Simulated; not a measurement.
Method: r2SCAN, no spin polarisation; PAW, plane waves to 500 eV, 6×6×6 Γ-centred mesh, cold occupations (width 0.0101 eV), atoms fixed.

Computed maps in the lattice plane spanned by b (left to right, 5.38 Å, 16 points from zero) and c (bottom to top, 5.38 Å, 16 points from zero), 60° apart, at height 0.625 along a. The fields are smooth PAW ones with compensation charges, not the true ones near nuclei.

Valence density. Digits on a logarithmic scale: 0 up to 0.03 e/Å³, each further digit a factor of 1.6, 9 from 1.3 e/Å³ up:
```
5444444555677655
5544444555555555
7765555677655556
9997555799975557
9999755799997557
9999965699999656
7999975579999755
5799975557999755
5567765555677655
4445555555555544
4444555677655544
4444455799975544
4444445799997544
4444444699999644
4444444579999754
4444444557999755
```

ELF. Ten even steps from '0' (0.11) to '9' (0.76):
```
5666666541011014
1136763111221221
1101551011025520
7861141168711511
8998111189981221
7989702079897020
1899812218998111
1168711511786114
5101102552011015
7631112212211136
6666541011014566
5456751178711576
4334661189981166
5323563069896036
6433466118998116
7654567511787115
```

Problem. The cell is HfV2. Which atoms lie within 0.2 Å of this plane, and where (fractions of b and c)?

Solution. V at (0.62, 0.62), V at (0.62, 0.12), V at (0.12, 0.62). The whole cell:
```
V Hf
1.0
     0.00000    3.80381    3.80381
     3.80381    0.00000    3.80381
     3.80381    3.80381    0.00000
V Hf
4 2
Cartesian
  4.7548 4.7548 4.7548
  4.7548 2.8529 2.8529
  2.8529 2.8529 4.7548
  2.8529 4.7548 2.8529
  0.0000 0.0000 0.0000
  1.9019 1.9019 1.9019
```

Origin: a known structure type with other elements, at an estimated volume, so it need not be a known compound. Caveats: no spin polarisation, so a magnetic state may lie lower.

Run time: the run behind this (6 atoms in its input) took 55 s of wall time on one thread (processor not recorded). The program was a development build.
